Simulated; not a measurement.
**Notes on a calculation: CdCl2-type PaS2**

Method: PBEsol, scalar-relativistic; collinear spin; PAW, 420 eV, 10×10×10 k-mesh, Gaussian smearing of 0.05 eV. The datasets are the program's generated set soft_2.

The cell came from substitution into a structure type; no database entry of this phase was matched, which doesn't show that none exists.

The first cell:

```yaml
crystal:
  lattice:
    - [1.99573, 1.15223, 7.75291]
    - [-1.99573, 1.15223, 7.75291]
    - [0.00000, -2.30447, 7.75291]
  atoms:
    - { symbol: Pa, position: [0.00000, 0.00000, 0.00000] }
    - { symbol: S, position: [0.27365, 0.27365, 0.27365] }
    - { symbol: S, position: [0.72635, 0.72635, 0.72635] }
```

Starting moments (μB, in the order of the atoms): 0.79, 0.0, 0.0.

The steps in volume:

```tsv
run	level	k-mesh	kind	V (Å³/atom)	P (GPa)	E − E(final) (meV/atom)	gap on the mesh (eV)	largest moment (μB)
1	PBEsol	10×10×10	shape and atoms relaxed, volume fixed	35.66	0.0	16.1	metal	0.72
2	PBEsol	6×6×6	fixed cell	32.45	-10.4	–	metal	0.86
3	PBEsol	6×6×6	shape and atoms relaxed, volume fixed	32.45	-0.3	–	metal	0.72
4	PBEsol	6×6×6	shape and atoms relaxed, volume fixed	32.32	-0.2	–	metal	0.72
5	PBEsol	6×6×6	shape and atoms relaxed, volume fixed	31.89	-0.2	–	metal	0.72
6	PBEsol	6×6×6	shape and atoms relaxed, volume fixed	30.29	-0.3	–	metal	0.72
7	PBEsol	6×6×6	shape and atoms relaxed, volume fixed	28.78	-0.4	–	metal	0.72
8	PBEsol	6×6×6	shape and atoms relaxed, volume fixed	27.34	-0.3	–	metal	0.72
9	PBEsol	10×10×10	shape and atoms relaxed, volume fixed	27.34	-0.5	0.4	metal	0.73
10	PBEsol	10×10×10	shape and atoms relaxed, volume fixed	27.23	-0.5	0.0	metal	0.73
```

At this volume the pressure is -0.47 GPa; it isn't quite the equilibrium of this level of theory.

The final structure (symmetry read at 0.01 Å). Symmetry: R-3m, No. 166, trigonal system. The conventional cell has a = 4.034 Å, b = 4.034 Å, c = 17.391 Å, α = 90.00°, β = 90.00°, γ = 120.00°. Pa (site symmetry -3m) has 6 S at 2.70 Å as nearest neighbours. Around S (site symmetry 3m) lie 3 Pa at 2.70 Å. (Neighbours are counted to 15 % beyond the shortest distance.)

At the final geometry the gap, band path included, is zero (metallic) and the site spin moments are Pa 0.73 μB. The runs in the table took roughly 19 core-minutes.

**Reading the result.**

Formal charges Pa⁴⁺, S²⁻ leave Pa⁴⁺ with an open 5f¹ shell. Nothing in this functional splits the part-filled shell enough, so f states lie at the Fermi level.

Hund's first rule gives Pa⁴⁺ with 1 f electron 1 unpaired spin, a spin moment of 1 μB; the run has 0.73 μB on Pa (atomic spheres) and 1.82 f electrons on orthogonalised orbitals. The cell's whole moment is 1.00 μB for each Pa, so the spin is fully polarised, and the shortfall is spin outside the integration region. Without spin–orbit coupling the orbital moment, which opposes the spin in such a shell (free ion: L = 3 beside 2S = 1), is missing, so this isn't the moment that neutrons would see.

Without a U or exact exchange the f states pile up at the Fermi level, so the metal found here may be the functional's error. Spin–orbit coupling, which matters for such heavy elements, is left out. The run wasn't fully tested for a lower electronic state. Site moments are of spin, integrated over atomic spheres. The structure is layered, and this functional has no dispersion term, so the layers' spacing is poorly fixed, often too long, and so is what hangs on it. No antiparallel order was tried.
